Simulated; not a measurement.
# Relaxation of ScZn

The calculation used an electronic-structure code, DFT r2SCAN, scalar-relativistic, plane waves, PAW. (500 eV cutoff, 16×16×16 k-mesh, Gaussian smearing of 0.10 eV, no spin polarisation)

What was changed: uniaxial strain along c, with a, b and atoms relaxed: -2.0 %.

Command:

```bash
dft run input.yaml --threads 1 --pin off --max-ram 2560MiB --backend cpu --events-out ev --progress --plain --runs-dir out
```

Input:

```yaml
crystal:
  lattice:
    - [3.3477373814, 0.0, 0.0]
    - [0.0, 3.3477373814, 0.0]
    - [0.0, 0.0, 3.2644603321]
  atoms:
    - { symbol: Sc, position: [0.0, 0.0, 0.0] }
    - { symbol: Zn, position: [0.5, 0.5, 0.5] }
basis:
  ecutwfc: 500
kpoints:
  mp_grid: { grid: [16, 16, 16] }
hamiltonian:
  xc: r2scan
scf:
  occupations: { method: gaussian, width: 0.1 }
output:
  forces: true
  stress: true
  eigenvalues: true
relax:
  adjacent_minimum: "off"
  f_tol: 0.008
  max_steps: 40
  cell: { stress_tol: 0.015, fix: [c, angles] }
```

F is the free energy. Steps run on the plane waves of an earlier cell, but the last one, and at times one on the way, on a freshly chosen basis, so a repeated geometry can differ a little in energy. The held parts of the cell keep their stress, so P needn't end at zero.

Steps:

| step | F − F(1) (eV) | largest force component (eV/Å) | V (Å³/atom) | P (GPa) |
| --- | --- | --- | --- | --- |
| 1 | 0.0000 | 0.000 | 18.293 | 0.82 |
| 2 | 0.0000 | 0.000 | 18.385 | 0.39 |
| 3 | 0.0000 | 0.000 | 18.349 | 0.56 |
| 4 | -0.0001 | 0.000 | 18.349 | 0.56 |

Relaxed structure:

```xyz
2
Lattice="3.3528 0.0000 0.0000 0.0000 3.3528 0.0000 0.0000 0.0000 3.2645" Properties=species:S:1:pos:R:3 pbc="T T T"
Sc    0.0000    0.0000    0.0000
Zn    1.6764    1.6764    1.6322
```

Symmetry: P4/mmm, No. 123, tetragonal system. Conventional cell: a = 3.353 Å, b = 3.353 Å, c = 3.264 Å, α = 90.00°, β = 90.00°, γ = 90.00°. Around Sc (site symmetry 4/mmm) lie 8 Zn at 2.88 Å and 6 Sc at 3.26 to 3.35 Å. Zn (site symmetry 4/mmm) has 8 Sc at 2.88 Å and 6 Zn at 3.26 to 3.35 Å as nearest neighbours.

The run converged. It took 110 s on 1 thread of Arm Neoverse V2 (shared host), peak memory 0.63 GiB.